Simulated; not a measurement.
An input:

Input:
```yaml
crystal:
  lattice:
    - [0.0, 2.8765966582, 2.8765966582]
    - [2.8765966582, 0.0, 2.8765966582]
    - [2.8765966582, 2.8765966582, 0.0]
  atoms:
    - { symbol: As, position: [0.0, 0.0, 0.0] }
    - { symbol: In, position: [0.5, 0.5, 0.5] }
kpoints:
  mp_grid: { grid: [12, 12, 12] }
basis: { xc_grid: 2 }
hamiltonian:
  xc: pbe
  pseudopotentials: { kind: paw }
scf:
  occupations: { method: gaussian, width: 0.05 }
relax:
  f_tol: 0.01
  max_steps: 60
  cell: { stress_tol: 0.008 }
output: { eigenvalues: true }
```

Q: How many symmetry operations and irreducible k-points will the run report?

A: 48 operations, 72 of 1728 k-points.

Q: With a cutoff of 420 eV, how many plane waves at Γ?

A: 941.

It took around 15 core-seconds (rough) on shared server cores.

Space group Fm-3m (rock salt). The cell is a constructed one: a structure type filled with these elements; the Crystallography Open Database copy checked does not list it. It is not the phase usual at ambient conditions (space group No. 216). Symmetry was held in the PBE relaxation; whether a distortion lowers the energy is not shown.

Potentials: the later of the program's two PAW sets.

The program is a plane-wave DFT code.
